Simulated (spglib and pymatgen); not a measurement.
## NaH: one structure

The cell below is in an arbitrary setting: basis, origin, orientation and order of atoms are not standard.

```
NaH
1.0
   -2.38642    -4.77284    -2.38642
    2.38642    -2.38642     0.00000
   -2.38642     0.00000     2.38642
H Na
2 2
Direct
  0.85901   0.26873   0.17669
  0.35901   0.26873   0.67669
  0.60901   0.76873   0.92669
  0.10901   0.76873   0.42669
```

Question: What is the symmetry of this crystal? Give space group, standard cell and sites.

Answer: Cubic, point group m-3m, Pearson symbol cF8, rock salt structure; the primitive cell holds 2 atoms. Sites, in one of the equivalent choices of origin:

Space group Fm-3m (No. 225); a = b = c = 4.773 Å, α = β = γ = 90.00°

```csv
atom,site,symmetry,x,y,z
Na,4a,m-3m,0.0000,0.0000,0.0000
H,4b,m-3m,0.5000,0.5000,0.5000
```

The structure is the DFT-relaxed one (GGA, GGA+U or r2SCAN) of Materials Project entry mp-23870. Worked out with spglib and pymatgen to 0.01 Å.
